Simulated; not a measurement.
Phonons of a relaxed structure of Pt by density-functional perturbation theory (low response-accuracy setting, no LO–TO term) at Γ and zone-boundary points with q components 0 or ½ of the primitive reciprocal vectors. Calculation: PBEsol (plane waves to 420 eV, PAW, scalar-relativistic). Γ-centred k-mesh 16×16×16, Fermi–Dirac smearing 0.05 eV. The values are rounded to 5 cm⁻¹; in metals and narrow-gap cells they move by 10 % and more with mesh and smearing.

```yaml
crystal:
  lattice:
    - [0.00000, 1.95915, 1.95915]
    - [1.95915, 0.00000, 1.95915]
    - [1.95915, 1.95915, 0.00000]
  atoms:
    - { symbol: Pt, position: [0.00000, 0.00000, 0.00000] }
```

Space group Fm-3m (No. 225), fcc (Cu type).

```
q            wavenumbers (cm⁻¹; i marks imaginary)
-----------  -------------------------------------
Γ                                           0 (×3)
L (½, 0, 0)                           95 (×2), 200
X (½, ½, 0)                          135 (×2), 195
```

No instability shows at these points (nothing beyond 15i cm⁻¹, the threshold used here). Other wavevectors were not sampled, so this does not prove stability.

No spin polarisation in the result.
